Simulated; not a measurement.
MgO in space group R-3m (No. 166; Pearson symbol hR16) under volume change, the unnamed program at the r²SCAN level (PAW), shape and atoms relaxed at each volume.

| V (Å³/atom) | E − E(relaxed) (meV/atom) | P (GPa) | gap on the k-mesh (eV) |
|---|---|---|---|
| 8.526 | 45.7 | 18.79 | 5.87 |
| 8.807 | 19.3 | 11.55 | 5.56 |
| 9.088 | 4.6 | 5.34 | 5.26 |
| 9.369 | 0.0 | 0.02 | 4.99 |
| 9.650 | 4.1 | -4.55 | 4.73 |
| 9.931 | 15.6 | -8.48 | 4.49 |
| 10.212 | 33.5 | -11.85 | 4.26 |

**Question.** What does a third-order Birch–Murnaghan fit give for V₀, B₀ and B′?

**Answer.** V₀ = 9.37 Å³/atom, B₀ = 164 GPa, B′ = 4.1.

**Question.** How does the gap respond to pressure near equilibrium?

**Answer.** dE_g/d ln V ≈ -8.9 eV, so dE_g/dP = −(dE_g/d ln V)/B₀ ≈ 54 meV/GPa (for the gap sampled on this mesh).

The workflow started from a Materials Project entry (that database holds measured and hypothetical structures alike); the Crystallography Open Database copy checked does not list it. It is not the phase usual at ambient conditions (space group No. 225). The cell was relaxed with r²SCAN under the symmetry of its start; its stability against distortions is not shown here.

Potentials: the later of the program's two PAW sets.
